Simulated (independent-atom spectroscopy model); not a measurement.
**X-ray reflectivity of Ti / GaAs**

Calculated: specular X-ray reflectivity by Parratt recursion with Névot-Croce roughness and Henke factors; no beam divergence or background; θ is the grazing angle of incidence, not 2θ. Photon energy 6930.3 eV; layers from the top.

```
layer  density (g/cm³)  thickness (nm)  roughness of its top (nm)
   Ti             4.05              14                       0.43
 GaAs             5.32       substrate                       0.82
```

(θ (°), log₁₀ R): (0.100, -0.03), (0.150, -0.05), (0.200, -0.07), (0.250, -0.11), (0.300, -0.19), (0.350, -0.61), (0.400, -1.24), (0.450, -1.30), (0.500, -1.58), (0.550, -1.97), (0.600, -2.36), (0.650, -2.50), (0.700, -2.46), (0.750, -2.49), (0.800, -2.61), (0.850, -2.82), (0.900, -3.09), (0.950, -3.28), (1.000, -3.31), (1.050, -3.28), (1.100, -3.30), (1.150, -3.40), (1.200, -3.57), (1.250, -3.76), (1.300, -3.90), (1.350, -3.93), (1.400, -3.92), (1.450, -3.94), (1.500, -4.02), (1.550, -4.15), (1.600, -4.30), (1.650, -4.41), (1.700, -4.46), (1.750, -4.47), (1.800, -4.49), (1.850, -4.56), (1.900, -4.66), (1.950, -4.77), (2.000, -4.87), (2.050, -4.93), (2.100, -4.96), (2.150, -5.00), (2.200, -5.06), (2.250, -5.14), (2.300, -5.23), (2.350, -5.31), (2.400, -5.38), (2.450, -5.43), (2.500, -5.47), (2.550, -5.53), (2.600, -5.60), (2.650, -5.68), (2.700, -5.76), (2.750, -5.82), (2.800, -5.88), (2.850, -5.94), (2.900, -6.00), (2.950, -6.06), (3.000, -6.13), (3.050, -6.20)

The reflectivity stays below one half from 0.35° on. Away from its ends the grid shows 2 minima deeper than 0.02 in log₁₀ R, and log₁₀ R is -6.2 at 3.05°.
